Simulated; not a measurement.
Settings compared: HS2

Run with:

```bash
dft run input.yaml --threads 1 --pin off --max-ram 2560MiB --backend cpu --events-out ev --progress --plain --runs-dir out
```

Input:

```yaml
crystal:
  lattice:
    - [1.48398906, 2.58315413, -0.01925222]
    - [-1.486044, 2.58434063, -0.0044399]
    - [-0.05822626, -0.05376841, 11.75216564]
  atoms:
    - { symbol: H, position: [0.33356, 0.354851, 0.252309] }
    - { symbol: H, position: [0.665041, 0.670134, 0.752229] }
    - { symbol: S, position: [0.32614, 0.34903, 0.620273] }
    - { symbol: S, position: [0.6605, 0.674054, 0.121101] }
    - { symbol: S, position: [0.334025, 0.33746, 0.882415] }
    - { symbol: S, position: [0.68121, 0.655374, 0.381018] }
kpoints:
  mp_grid: { grid: [7, 7, 2], shift: [0.5, 0.0, 0.0] }
magnetization:
  spin_polarized: false
scf:
  occupations: { method: fermi_dirac }
hamiltonian:
  pseudopotentials: { kind: paw }
  xc: r2scan
basis:
  ecutwfc: 500
output:
  forces: true
  stress: true
  eigenvalues: true
  write_density: true
  write_potential: true
  elf: true
  volumetric_format: npy
```

Origin of the cell: a known structure type with other elements, at an estimated volume, so it need not be a known compound.

The smearing width isn't typed, so it takes its default of 0.1 eV.

Output of this run (shortened):

```
Pseudopotentials: kind: paw
Pseudopotential: H, paw, valence charge 1, recommended cutoff 500 eV (meta_gga), H.paw
Pseudopotential: S, paw, valence charge 6, recommended cutoff 500 eV (meta_gga), S.paw
Functional definition: r2SCAN
  exchange = r2scan_x(k0 = k0, k1 = k1, a1 = a1)
  correlation = r2scan_c
Crystal: 6 atoms, lattice volume = 90.180 Å³
Basis set: ecut = 500 eV, 2319 PW (Γ), exchange–correlation on 96×96×360 points (64 copies of the dense FFT grid, shifted against one another)
Bands: 19, of which v1, the nominal top of the filled ones, is band 13 counted from 1 (12 counted from 0)
Symmetry: 1 space group operations
Space group: P1 (ITA 1), of the structure as read, at distance tolerance 4.5e-5 Å
[… 6 lines left out …]
Initial density: superposition of atomic densities (neutral atoms: chi_scale 0, normalization atom), corrected by the library's trained network
Functional: x = r2scan, c = r2scan; τ floored in thin density (d = 2e-4 eV/Å³)
SCF iter   1: F=—  HF=-3646.369317 eV  Δρ=5.40e-3  dr2=2.13e-2  dr2_τ=1.45e-2
SCF iter   2: F=—  HF=-3646.392698 eV  Δρ=3.12e-3  dr2=7.17e-3  dr2_τ=2.00e-4
SCF iter   3: F=—  HF=-3646.439525 eV  Δρ=1.15e-2  dr2=1.55e0  dr2_τ=9.92e-3  recentre
SCF iter   4: F=—  HF=-3646.393822 eV  Δρ=1.06e-3  dr2=6.41e-3  dr2_τ=4.64e-5
SCF iter   5: F=—  HF=-3646.393874 eV  Δρ=7.76e-4  dr2=4.66e-3  dr2_τ=5.16e-5
SCF iter   6: F=—  HF=-3646.393823 eV  Δρ=6.63e-4  dr2=4.43e-3  dr2_τ=3.64e-5
SCF iter   7: F=—  HF=-3646.393714 eV  Δρ=3.24e-4  dr2=4.50e-4  dr2_τ=4.99e-6
SCF iter   8: F=—  HF=-3646.393708 eV  Δρ=1.52e-4  dr2=3.55e-5  dr2_τ=1.34e-6
SCF iter   9: F=—  HF=-3646.393706 eV  Δρ=4.63e-5  dr2=2.72e-6  dr2_τ=6.69e-8
SCF iter  10: F=—  HF=-3646.393707 eV  Δρ=1.24e-5  dr2=1.16e-7  dr2_τ=6.29e-9
SCF iter  11: F=-3646.393707 eV  HF=-3646.393707 eV  Δρ=4.72e-6  dr2=1.18e-8  dr2_τ=8.07e-10
SCF 1 converged in 11 iterations: F = -3646.393707 eV  dr2 = 1.18e-8
SCF converged after 11 iterations
Free energy (F): -3646.393707 eV
Harris-Foulkes:  -3646.393707 eV  (|F-HF|=1.31e-8)
Internal energy: -3646.223316 eV  (E = F + TS)
E sigma→0 (E₀):  -3646.308511 eV
Entropy (-TS):   -0.170391 eV (-28.399 meV/atom)
Fermi energy:    4.962288 eV
--- Per-component energies (eV) ---
  E_band       = -24.998357
  E_kinetic    = 424.843948
  E_local      = -360.664395  (includes V_loc(G=0)·N_el)
  E_nonlocal   = 117.918139
  E_hartree    = 89.337986
  E_xc         = -370.503052
  E_vxc        = -384.972926  (∫ρ·V_xc dr)
  E_paw        = -2437.244513  (= ΣΔE_a)
  E_vpaw       = -20.061331  (= ΣTr[D̂ρ^β])
  E_aug_tail   = -0.000494  (compensation charges beyond the density's cutoff)
  E_vtau       = 19.262806  (kinetic-family band-sum trace: ∫τ·v_τ [+ j·A + Jᵃ·Aᵃ] dr)
  E_ewald      = -1109.471868
  E_core_change = -0.439067  (= ΣΔE_core)
  E_smearing   = -0.170391  (= −TS)
  Σ components = -3646.393707   (vs F -3646.393707, Δ=0.00e0)
--- Forces (eV/Å), atoms counted from 1 ---
  atom   1  H     -0.156702     0.211031     0.095185
  atom   2  H      0.048286    -0.050927     0.060972
  atom   3  S     -0.126013     0.099415     0.491751
  atom   4  S     -0.035511    -0.072932     0.520641
  atom   5  S      0.041146    -0.034977    -0.557264
  atom   6  S      0.228805    -0.151615    -0.611301
  max |Σ_I F_I| component: 1.54e-5 eV/Å
--- Stress (GPa, compression-positive) ---
      -11.347679      -0.339876       0.122208
       -0.339876     -10.701311      -0.528390
        0.122209      -0.528390      -8.615606
  P = ⅓ Tr σ = -10.2215 GPa (-102.215 kbar)
```

The same input was run again with these changes:

1. `hamiltonian.pseudopotentials` { kind: paw } → { kind: nc, accuracy: standard }
2. `scf.lower_state_search` default → standard
3. `basis.ecutrho_ratio` default → 4; `crystal.symmetry` default → { detect: false }; `basis.ecutwfc` 500 → "550 eV"
4. `hamiltonian.hubbard` default → { sites: [{ species: H, l: f, u_eff: 30.0 }] }; `scf.max_iter` default → 50

```tsv
run	end	SCF iterations	P (GPa)	max force component (eV/Å)	moment (μB)	ΔE(σ→0) (meV/atom)
base	converged	11	-10.22	0.611	–	0
1	converged	12	-10.22	0.615	–	–
2	converged	11	-10.22	0.611	–	0.00
3	converged	11	-10.22	0.611	–	-0.29
4	input refused	0	–	–	–	–
```

Energies are compared only where functional, datasets, charge and starting cell are the same.

Caveats of the base run: the k mesh is coarse if the cell is a metal.

Run 1: the cutoff lies below the datasets' advice; the norm-conserving files were made for PBE, not for this functional.

The base run ran for 34 s on 1 thread of Arm Neoverse V1, with other jobs on the host, peak memory 0.51 GiB, from the program's own first density.
